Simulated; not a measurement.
Input file for the program:

Input:
```yaml
crystal:
  lattice:
    - [6.434896805, 0.0, 0.0]
    - [0.0, 3.8028864659, 0.0]
    - [0.0, 0.0, 7.3954789726]
  atoms:
    - { symbol: Ta, position: [0.5255951646, 0.25, 0.838030321] }
    - { symbol: Ta, position: [0.4744048354, 0.75, 0.161969679] }
    - { symbol: Ta, position: [0.9744048354, 0.75, 0.338030321] }
    - { symbol: Ta, position: [0.0255951646, 0.25, 0.661969679] }
    - { symbol: Si, position: [0.7706566178, 0.25, 0.125954334] }
    - { symbol: Si, position: [0.2293433822, 0.75, 0.874045666] }
    - { symbol: Si, position: [0.7293433822, 0.75, 0.625954334] }
    - { symbol: Si, position: [0.2706566178, 0.25, 0.374045666] }
    - { symbol: Pt, position: [0.6525885586, 0.25, 0.431167798] }
    - { symbol: Pt, position: [0.3474114414, 0.75, 0.568832202] }
    - { symbol: Pt, position: [0.8474114414, 0.75, 0.931167798] }
    - { symbol: Pt, position: [0.1525885586, 0.25, 0.068832202] }
kpoints:
  mp_grid: { grid: [7, 11, 6] }
  band_path:
    path:
      - [[0.0, 0.0, 0.0], [0.5, 0.0, 0.0], [0.5, 0.5, 0.0], [0.0, 0.5, 0.0], [0.0, 0.0, 0.0], [0.0, 0.0, 0.5], [0.5, 0.0, 0.5], [0.5, 0.5, 0.5], [0.0, 0.5, 0.5], [0.0, 0.0, 0.5]]  # Γ-X-S-Y-Γ-Z-U-R-T-Z
      - [[0.5, 0.0, 0.0], [0.5, 0.0, 0.5]]  # X-U
      - [[0.0, 0.5, 0.0], [0.0, 0.5, 0.5]]  # Y-T
      - [[0.5, 0.5, 0.0], [0.5, 0.5, 0.5]]  # S-R
    npoints: 9
hamiltonian:
  xc: r2scan
  pseudopotentials: { paw: { folder: ./paw }, kind: paw }
scf:
  n_extra_bands: 24
  convergence: { dr2_threshold: 0.0000000001 }
  occupations: { method: gaussian, width: 0.05 }
checkpoint: { write: metal.run }
output:
  forces: true
  stress: true
  eigenvalues: true
  cutoff_correction: 700 eV
  dos:
    e_range: [-15.0, 12.0]
    de: 0.05
    nscf_kmesh: { grid: [10, 16, 9] }
    projected: { site_lists: { cell: [Pt, Si, Ta] } }
```

Output (shortened):

```
Pseudopotential: Ta, paw, valence charge 13
Pseudopotential: Si, paw, valence charge 4
Pseudopotential: Pt, paw, valence charge 18
Functional definition: r2SCAN
Crystal: 12 atoms, lattice volume = 180.976 Å³
Basis set: ecut = 500 eV, 4585 PW (Γ), exchange–correlation on 192×120×216 points (64 copies of the dense FFT grid, shifted against one another)
Bands: 94, of which v1, the nominal top of the filled ones, is band 70 counted from 1 (69 counted from 0)
Symmetry: 8 space group operations
Space group: Pnma (ITA 62), of the structure as read, at distance tolerance 5.7e-5 Å
k-points: 96 of 462
SCF iter   1: F=—  HF=-92521.681509 eV  |F-HF|=—  |Δ(HF+E_count)|=         —  Δρ=2.11e-1  dr2=1.83e2  dr2_τ=9.02e0  ethr=3.10e-3  ⟨swp⟩=6.0  Hψ=35031  notcnv=0  defer=38
preconditioner: auto → Kerker (q_TF=auto, 2.614 Å⁻¹)
SCF iter   2: F=—  HF=-92497.876259 eV  |F-HF|=—  |Δ(HF+E_count)|=    2.38e1  Δρ=4.70e-2  dr2=4.87e0  dr2_τ=1.01e1  ethr=3.10e-3  ⟨swp⟩=3.5  Hψ=20943  notcnv=0  defer=1511
SCF iter   3: F=—  HF=-92499.160371 eV  |F-HF|=—  |Δ(HF+E_count)|=    1.28e0  Δρ=2.50e-2  dr2=1.81e0  dr2_τ=3.93e-2  ethr=3.10e-3  ⟨swp⟩=2.1  Hψ=11181  notcnv=0  defer=1575
SCF iter   4: F=—  HF=-92499.044856 eV  |F-HF|=—  |Δ(HF+E_count)|=   1.16e-1  Δρ=6.79e-3  dr2=2.19e-1  dr2_τ=1.77e-2  ethr=1.29e-3  ⟨swp⟩=2.0  Hψ=12014  notcnv=0  defer=1575
SCF iter   5: F=—  HF=-92499.020515 eV  |F-HF|=—  |Δ(HF+E_count)|=   2.43e-2  Δρ=1.39e-3  dr2=7.80e-3  dr2_τ=3.45e-4  ethr=1.56e-4  ⟨swp⟩=2.1  Hψ=10531  notcnv=0  defer=1575
SCF iter   6: F=—  HF=-92499.021309 eV  |F-HF|=—  |Δ(HF+E_count)|=   7.94e-4  Δρ=4.64e-4  dr2=4.17e-4  dr2_τ=1.87e-5  ethr=5.57e-6  ⟨swp⟩=2.0  Hψ=11816  notcnv=0  defer=1570
SCF iter   7: F=—  HF=-92499.021562 eV  |F-HF|=—  |Δ(HF+E_count)|=   2.53e-4  Δρ=9.59e-5  dr2=1.50e-5  dr2_τ=2.00e-6  ethr=2.98e-7  ⟨swp⟩=2.0  Hψ=11109  notcnv=0  defer=1570
SCF iter   8: F=—  HF=-92499.021572 eV  |F-HF|=—  |Δ(HF+E_count)|=   9.41e-6  Δρ=2.59e-5  dr2=1.20e-6  dr2_τ=9.29e-8  ethr=1.07e-8  ⟨swp⟩=2.0  Hψ=12072  notcnv=0  defer=1570
SCF iter  12: F=-92499.022012 eV  HF=-92499.022012 eV  |F-HF|=0.00e0  |Δ(HF+E_count)|=  1.75e-10  Δρ=1.17e-7  dr2=3.63e-11  dr2_τ=5.44e-12  ethr=1.00e-12  ⟨swp⟩=12.0  Hψ=46245  notcnv=0
SCF 1 converged in 12 iterations: F = -92499.022012 eV  dr2 = 3.63e-11
NSCF: frozen V_eff on 112 k-points
NSCF: frozen V_eff on 270 k-points
SCF converged after 12 iterations
Free energy (F): -92499.022012 eV
Harris-Foulkes:  -92499.022012 eV  (|F-HF|=0.00e0)
Internal energy: -92499.013045 eV  (E = F + TS)
E sigma→0 (E₀):  -92499.017528 eV
Entropy (-TS):   -0.008967 eV (-0.747 meV/atom)
Estimated correction to a cutoff of 700 eV: -0.020102 eV
Fermi energy:    19.400209 eV
--- Per-component energies (eV) ---
  E_band       = -1250.700051
  E_kinetic    = 4146.704626
  E_local      = -10081.509142  (includes V_loc(G=0)·N_el)
  E_nonlocal   = 859.136617
  E_hartree    = 3948.753541
  E_xc         = -2326.350204
  E_vxc        = -2464.286864  (∫ρ·V_xc dr)
  E_paw        = -73444.530932  (= ΣΔE_a)
  E_vpaw       = -1750.109925  (= ΣTr[D̂ρ^β])
  E_aug_tail   = 0.003114  (compensation charges beyond the density's cutoff)
  E_vtau       = 141.854724  (kinetic-family band-sum trace: ∫τ·v_τ [+ j·A + Jᵃ·Aᵃ] dr)
  E_ewald      = -15596.962313
  E_core_change = -4.258351  (= ΣΔE_core)
  E_smearing   = -0.008967  (= −TS)
  E_closure    = 0.000000  (closes the sum)
  Σ components = -92499.022012   (vs F -92499.022012, Δ=0.00e0)
  [band-id]    e_kinetic+e_local+e_nonlocal+2·e_hartree+e_vxc+e_vpaw+e_augmentation_tail+e_vtau = -1250.699768   (vs E_band -1250.700051, Δ=2.83e-4)
--- Forces (eV/Å), atoms counted from 1 ---
  atom   1  Ta     0.00036961     0.00000000     0.00007027
  atom   2  Ta    -0.00036961     0.00000000    -0.00007027
  atom   3  Ta    -0.00036961     0.00000000     0.00007027
  atom   4  Ta     0.00036961     0.00000000    -0.00007027
  atom   5  Si    -0.00037315     0.00000000    -0.00154499
  atom   6  Si     0.00037315     0.00000000     0.00154499
  atom   7  Si     0.00037315     0.00000000    -0.00154499
  atom   8  Si    -0.00037315     0.00000000     0.00154499
  atom   9  Pt     0.00063030     0.00000000     0.00140056
  atom  10  Pt    -0.00063030     0.00000000    -0.00140056
  atom  11  Pt    -0.00063030     0.00000000     0.00140056
  atom  12  Pt     0.00063030     0.00000000    -0.00140056
  max |Σ_I F_I| component: 1.04e-17 eV/Å
--- Stress (GPa, compression-positive) ---
        0.000356       0.000000       0.000000
        0.000000      -0.007210       0.000000
        0.000000       0.000000      -0.004228
  P = ⅓ Tr σ = -0.0037 GPa (-0.037 kbar)
--- Band table (eV; the first three rows and the last of 96) ---
  k-point 0: bands = ["-82.4198", "-82.4197", "-82.4136", "-82.4136", "-50.9615", "-50.9574", "-50.9397", "-50.9355", "-36.0579", "-36.0565", "-36.0543", "-36.0523", "-35.9787", "-35.9785", "-35.9749", "-35.9743", "-35.9151", "-35.9150", "-35.9139", …
  k-point 1: bands = ["-82.4198", "-82.4197", "-82.4136", "-82.4136", "-50.9612", "-50.9578", "-50.9394", "-50.9358", "-36.0578", "-36.0566", "-36.0542", "-36.0525", "-35.9787", "-35.9785", "-35.9748", "-35.9743", "-35.9151", "-35.9150", "-35.9139", …
  k-point 2: bands = ["-82.4198", "-82.4197", "-82.4136", "-82.4136", "-50.9606", "-50.9586", "-50.9385", "-50.9364", "-36.0576", "-36.0569", "-36.0538", "-36.0528", "-35.9786", "-35.9785", "-35.9747", "-35.9744", "-35.9151", "-35.9150", "-35.9137", …
  k-point 95: bands = ["-82.4170", "-82.4170", "-82.4162", "-82.4162", "-50.9491", "-50.9491", "-50.9459", "-50.9459", "-36.0547", "-36.0547", "-36.0540", "-36.0540", "-35.9879", "-35.9879", "-35.9874", "-35.9874", "-35.9103", "-35.9103", "-35.9091", …
```

Cost: roughly 10 core-minutes on shared cores.

The first step of the workflow began from a Materials Project structure, measured or hypothetical; the Crystallography Open Database copy checked does not list it. Whether it is the stable phase at ambient conditions was not checked. The r²SCAN relaxation kept the symmetry of its start; its stability against distortions is not shown here. The run is not spin-polarised. Scalar-relativistic: spin–orbit coupling is off unless named, which matters more the heavier the elements.

Potentials: the earlier of the program's two PAW sets. The files were generated under PBE; for other functionals the program regenerates the frozen cores, and for LDA and PBEsol the local potential too.

The program is a plane-wave DFT code.
